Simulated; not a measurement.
According to PBE in a plane-wave PAW code, HfSiO$_{4}$ in the tetragonal phase (I4_1/amd; Hf on 4a, Si on 4b, O on 16h) relaxes to a = 6.647 Å, c = 6.015 Å. Si has 4 nearest neighbours from 1.64 Å (tetrahedral). Against the elements it lies at -3.12 eV/atom, with no fitted shifts.

It is gapped at this level: 5.31 eV (indirect).

Symmetry was held in the PBE relaxation. No spin polarisation was allowed. The references are the lowest solids computed at this level, not always the standard phases (solids in place of the gases). Scalar-relativistic: spin–orbit coupling is off unless named, which matters more the heavier the elements.

Potentials: the earlier of the program's two PAW sets.
